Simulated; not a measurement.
CdSe:
```yaml
crystal:
  lattice:
    - [0.00000, 3.06665, 3.06665]
    - [3.06665, 0.00000, 3.06665]
    - [3.06665, 3.06665, 0.00000]
  atoms:
    - { symbol: Se, position: [0.75000, 0.75000, 0.75000] }
    - { symbol: Cd, position: [0.00000, 0.00000, 0.00000] }
```

Relaxed with r²SCAN.

Give charges and volumes of the symmetry-independent atoms from Bader basins, r²SCAN in a plane-wave PAW code.



| atom | Bader charge (e) | Bader volume (Å³) |
|---|---|---|
| Se1 | -0.82 | 35.2 |
| Cd2 | +0.82 | 22.4 |

Space group F-43m (zinc blende). The r²SCAN relaxation kept the symmetry of its start.

Potentials: the later of the program's two PAW sets.
